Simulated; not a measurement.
La (P6_3/mmc), relaxed with PBE (plane waves, PAW): a = b = 3.772 Å, c = 6.100 Å, α = β = 90.00°, γ = 120.00°.

- B₀ by P(V) fit (GPa): 26.1

### Question
The same phase is relaxed and computed with PBEsol in the same code. What are the cell and these values now?

### Answer
a = b = 3.6525 Å, c = 5.9782 Å, α = β = 90.00°, γ = 120.00°.

B₀ by P(V) fit (GPa): 26.3

Not the usual ambient phase: La, P6_3/mmc (La on 2c); La, hcp (Mg type). All cells were relaxed under the symmetry of their starts (and spin orders); stability against distortions was not tested throughout. Spin–orbit coupling is left out wherever it is not named.

Potentials: the earlier of the program's two PAW sets. The files were generated under PBE; for other functionals the program regenerates the frozen cores, and for LDA and PBEsol the local potential too.

The program is a plane-wave DFT code.
